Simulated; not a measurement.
BaO:
```xyz
2
Lattice="0.0000 2.7719 2.7719 2.7719 0.0000 2.7719 2.7719 2.7719 0.0000" Properties=species:S:1:pos:R:3 pbc="T T T"
Ba     0.0000     0.0000     0.0000
O      2.7719     2.7719     2.7719
```

Relaxed with r²SCAN. Special points in fractions of this cell's reciprocal vectors: Γ (0.000, 0.000, 0.000); X (0.500, 0.000, 0.500); U (0.625, 0.250, 0.625); K (0.375, 0.375, 0.750); L (0.500, 0.500, 0.500); W (0.500, 0.250, 0.750).

**Question.** List the band energies nearest the valence-band maximum at these points for the unnamed program at the r²SCAN with spin–orbit coupling level (PAW).

**Answer.** In eV from the valence-band maximum; about four levels below and three above (degenerate sets whole), none deeper than 8.9 eV; points with the same levels are listed once.

```
k                    below                          above
-  -----------------------  -----------------------------
Γ  -0.47 -0.47 -0.47 -0.47  4.15 4.15 5.12 5.12 5.12 5.12
X    -0.19 -0.19 0.00 0.00            2.34 2.34 6.57 6.57
U  -0.81 -0.81 -0.18 -0.18            3.73 3.73 6.78 6.78
L  -1.53 -1.53 -1.52 -1.52            5.31 5.31 7.60 7.60
W  -0.35 -0.35 -0.16 -0.16            4.88 4.88 4.89 4.89
```

Space group Fm-3m (rock salt). The r²SCAN relaxation kept the symmetry of its start; phonons on a q-mesh show no instability.

Potentials: the later of the program's two PAW sets.
